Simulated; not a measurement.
Input:

HfBN:
```cif
data_BHfN
_chemical_formula_sum 'Hf1 B1 N1'
_space_group_name_H-M_alt 'P 1'
_space_group_IT_number 1
_cell_length_a 2.72593
_cell_length_b 2.72593
_cell_length_c 4.89732
_cell_angle_alpha 90.000
_cell_angle_beta 90.000
_cell_angle_gamma 120.000
loop_
_space_group_symop_operation_xyz
  'x, y, z'
loop_
_atom_site_label
_atom_site_type_symbol
_atom_site_fract_x
_atom_site_fract_y
_atom_site_fract_z
_atom_site_occupancy
Hf1 Hf 0.00000 0.00000 0.00000 1
B1 B 0.33333 0.66667 0.50000 1
N1 N 0.66667 0.33333 0.50000 1
```

This is the PBEsol-relaxed structure.

Q: All from DFT-PBEsol with PAW potentials, unless another level is named. Give the electronic character.

A: metallic (no gap).

Q: And the formation energy from the elements (no fitted shifts)?

A: 0.078 eV/atom.

Q: Next, the density of states at the Fermi level?

A: 0.55 states/eV per atom (mean over ±0.08 eV).

Q: Predict the gap with spin–orbit coupling.

A: none (metallic).

Space group P-6m2. The start of the workflow was typed in or built on a structure type; neither database checked (COD, Materials Project) lists it. Whether it is the stable phase at ambient conditions was not checked. The cell was relaxed with PBEsol under the symmetry of its start. At this level the phase is dynamically unstable (imaginary phonons). No spin polarisation was allowed. The volume moved by 28 % from the start of the relaxation. The references are the lowest solids computed at this level, not always the standard phases (solids in place of the gases). Scalar-relativistic: spin–orbit coupling is off unless named, which matters more the heavier the elements.

Potentials: the earlier of the program's two PAW sets. The files were generated under PBE; for other functionals the program regenerates the frozen cores, and for LDA and PBEsol the local potential too.
